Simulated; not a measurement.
A 4-atom cell of CdPbS2 (R-3m) from a materials database, relaxed with r2SCAN, was run in a plane-wave code under altered settings. All numbers are computed, without spin polarisation but where a row says otherwise.

```xyz
4
Lattice="2.0184 1.1653 6.6099 -2.0184 1.1653 6.6099 0.0000 -2.3306 6.6099" Properties=species:S:1:pos:R:3 pbc="T T T"
Cd    0.0000    0.0000    0.0000
Pb    0.0000    0.0000    9.9148
S     0.0000    0.0000   14.6969
S     0.0000    0.0000    5.1327
```

The base run's other keys:
```yaml
kpoints:
  mp_grid: { grid: [4, 4, 4] }
hamiltonian:
  xc: hse06
scf:
  occupations: { method: fixed }
  n_extra_bands: 5
```

It takes 15 iterations with 1853 plane waves at 420 eV and 13 k points, and leaves a mean stress of -0.14 GPa. The gap over this mesh is 1.554 eV. It ran on 4 threads of Intel(R) Xeon(R) Processor @ 2.50GHz (Skylake/Cascade Lake), on a shared host.

Outcomes, with energy and stress as changes against the base:
```csv
setting,outcome,ΔF (meV/atom),Δ mean stress (GPa),gap on the mesh (eV),iterations,wall time
"PBE hybrid, exx coeff 0.1, omega 0.5 1/Å",converged,–,+1.0,1.048,15,69 s
"PBE hybrid, exx coeff 0.3, omega 0.3 1/Å",converged,–,-0.1,1.509,16,99 s
hamiltonian.xc: hf,converged,–,+7.0,6.705,29,89 s
```
A dash marks a value that wasn't obtained or can't be compared. Stress is positive in compression. The base took 70 s.

- PBE hybrid, exx coeff 0.1, omega 0.5 1/Å. That is 10 % exact exchange, screened with ω = 0.5 1/Å, against HSE06's 25 % screened at 0.208 1/Å. The mean stress moves by +1.0 GPa and the gap on the mesh by -0.506 eV (to 1.048). Totals of different functionals aren't comparable.
- PBE hybrid, exx coeff 0.3, omega 0.3 1/Å. That is 30 % exact exchange, screened with ω = 0.3 1/Å, against HSE06's 25 % screened at 0.208 1/Å. The mean stress moves by -0.1 GPa and the gap on the mesh by -0.045 eV (to 1.509). Totals of different functionals aren't comparable.
- hamiltonian.xc: hf. The mean stress moves by +7.0 GPa and the gap on the mesh by +5.151 eV (to 6.705). It's another functional on the same cell, so totals aren't comparable.

Spin-orbit coupling is left out; in compounds of Pb, Bi, Tl or Hg it can lower a gap by up to about 1 eV, split its edges or invert the bands.

The program warns that its thresholds are loose for a hybrid's stress.
